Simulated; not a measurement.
# K₂Pt: symmetry broken, then relaxed

All numbers below come from DFT PBE, scalar-relativistic, plane waves, PAW. The runs took a 420 eV cutoff, a Γ-centred 6×6×6 mesh and Gaussian smearing (0.05 eV). Spin–orbit coupling is left out, which can shift energies with elements as heavy as these. No spin polarisation. Energies are free energies at this smearing, counted from the undisturbed cell; pressure is positive in compression.

Reference structure (relaxed at this level; it needn't be the usual structure):

```yaml
crystal:
  lattice:
    - [0.00000, 3.83256, 3.83256]
    - [3.83256, 0.00000, 3.83256]
    - [3.83256, 3.83256, 0.00000]
  atoms:
    - { symbol: K, position: [0.75000, 0.75000, 0.75000] }
    - { symbol: K, position: [0.25000, 0.25000, 0.25000] }
    - { symbol: Pt, position: [0.00000, 0.00000, 0.00000] }
```

The atoms are displaced (Å, in the unstrained cell):

```tsv
atom	ux	uy	uz
K1	0.016	-0.006	0.009
K2	-0.007	0.009	0.002
Pt3	-0.009	-0.004	-0.011
```

The cell is strained by (-0.0073, -0.0047, 0.0120, -0.0410, -0.0766, 0.0051) (xx, yy, zz, yz, xz, xy; engineering shear). Cell and atoms are then relaxed.

Task: Does the relaxation return to the undisturbed structure?

Result: Yes (up to a choice of domain or origin): same space group and volume, and an energy 0.0 meV/atom from it. The disturbance itself cost 7.7 meV/atom. The final space group reads Fm-3m (tolerance 0.05 Å) and the volume changes by 0.18 %.

Final structure:

```yaml
crystal:
  lattice:
    - [-0.00650, 3.83202, 3.83262]
    - [3.82877, -0.00335, 3.82953]
    - [3.83398, 3.83407, -0.00850]
  atoms:
    - { symbol: K, position: [0.74983, 0.75010, 0.74965] }
    - { symbol: K, position: [0.25018, 0.24990, 0.25033] }
    - { symbol: Pt, position: [0.99999, 0.00000, 0.00002] }
```

The relaxation, step by step (energy from the first step; small jumps at an unchanged geometry come where the plane waves are selected anew for the new cell):

```
step  ΔE (meV/atom) largest force component (eV/Å) pressure (GPa)
   1            0.0                           0.078            0.14
   2           -3.4                           0.043            0.04
   3           -7.5                           0.001            0.05
   4           -7.7                           0.001           -0.01
   5           -7.7                           0.001           -0.01
```

Frames along the relaxation (Å, eV/Å):

```xyz
3
Lattice="-0.137 3.736 3.800 3.658 -0.069 3.732 3.814 3.824 -0.225" Properties=species:S:1:pos:R:3:forces:R:3 pbc="T T T" step=1
K     5.517    5.613    5.489   -0.078   -0.074   -0.041
K     1.827    1.882    1.828    0.050    0.060    0.008
Pt   -0.009   -0.003   -0.011    0.029    0.014    0.033
3
Lattice="-0.108 3.761 3.803 3.700 -0.054 3.749 3.826 3.833 -0.180" Properties=species:S:1:pos:R:3:forces:R:3 pbc="T T T" step=2
K     5.567    5.643    5.532   -0.043   -0.041   -0.015
K     1.855    1.899    1.847    0.029    0.034   -0.001
Pt   -0.005   -0.002   -0.006    0.014    0.006    0.017
3
Lattice="-0.030 3.818 3.819 3.798 -0.015 3.804 3.825 3.829 -0.041" Properties=species:S:1:pos:R:3:forces:R:3 pbc="T T T" step=3
K     5.692    5.716    5.685   -0.001    0.000   -0.001
K     1.903    1.917    1.896   -0.001   -0.001   -0.001
Pt   -0.001    0.000   -0.001    0.001    0.001    0.002
3
Lattice="-0.006 3.832 3.833 3.829 -0.003 3.830 3.834 3.834 -0.008" Properties=species:S:1:pos:R:3:forces:R:3 pbc="T T T" step=4
K     5.741    5.745    5.740    0.000    0.001    0.000
K     1.915    1.918    1.914    0.000    0.000    0.000
Pt    0.000    0.000    0.000    0.000    0.000    0.000
3
Lattice="-0.006 3.832 3.833 3.829 -0.003 3.830 3.834 3.834 -0.008" Properties=species:S:1:pos:R:3:forces:R:3 pbc="T T T" step=5
K     5.741    5.745    5.740    0.000    0.001    0.000
K     1.915    1.918    1.914    0.000   -0.001    0.000
Pt    0.000    0.000    0.000    0.000    0.000    0.000
```

Cost: 3 runs of about 2.8 core-minutes in all, on Arm Neoverse V1 (shared hosts).